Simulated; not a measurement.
LiNbO$_{3}$:
```xyz
10
Lattice="2.5911 1.4960 4.5495 -2.5911 1.4960 4.5495 0.0000 -2.9920 4.5495" Properties=species:S:1:pos:R:3 pbc="T T T"
Li     0.0000     0.0000    10.2363
Li     0.0000     0.0000     3.4121
Nb     0.0000     0.0000     0.0000
Nb     0.0000     0.0000     6.8242
O     -0.6239     1.4960     7.9616
O      0.6239    -1.4960     5.6869
O     -0.9836    -1.2883     7.9616
O      0.9836     1.2883     5.6869
O      1.6075    -0.2077     7.9616
O     -1.6075     0.2077     5.6869
```

Relaxed with PBEsol. Special points in fractions of this cell's reciprocal vectors: Γ (0.000, 0.000, 0.000); T (0.500, 0.500, 0.500); H2 (0.761, 0.239, 0.500); H0 (0.500, -0.239, 0.239); L (0.500, 0.000, 0.000); S0 (0.369, -0.369, 0.000); S2 (0.631, 0.000, 0.369); F (0.500, 0.000, 0.500).

Q: List the band energies nearest the valence-band maximum at these points for plane-wave PAW PBEsol.

A: In eV from the valence-band maximum; about four levels below and three above (degenerate sets whole), none deeper than 8.9 eV; points with the same levels are listed once.

| k | below | above |
|---|---|---|
| Γ | -0.27 -0.27 -0.22 -0.22 -0.05 | 2.60 2.60 2.77 |
| T | -0.32 -0.32 -0.32 -0.32 | 4.23 4.23 4.54 4.54 4.54 4.54 |
| H2 | -0.78 -0.78 -0.36 -0.36 | 3.54 3.54 4.25 4.25 |
| L | -0.29 -0.29 -0.24 -0.24 | 4.20 4.20 4.25 4.25 |
| S0 | -0.94 -0.59 -0.42 -0.19 | 3.14 3.77 4.22 |
| F | -0.93 -0.43 -0.30 -0.28 | 2.55 3.68 4.04 |

Space group R-3c. The workflow started from a Materials Project entry (that database holds measured and hypothetical structures alike); the Crystallography Open Database files this formula in space group No. 167, but the cells were not matched. It is not the phase usual at ambient conditions (space group No. 161). Symmetry was held in the PBEsol relaxation; its stability against distortions is not shown here. The run is not spin-polarised. Spin–orbit coupling is left out wherever it is not named.

Potentials: the later of the program's two PAW sets.
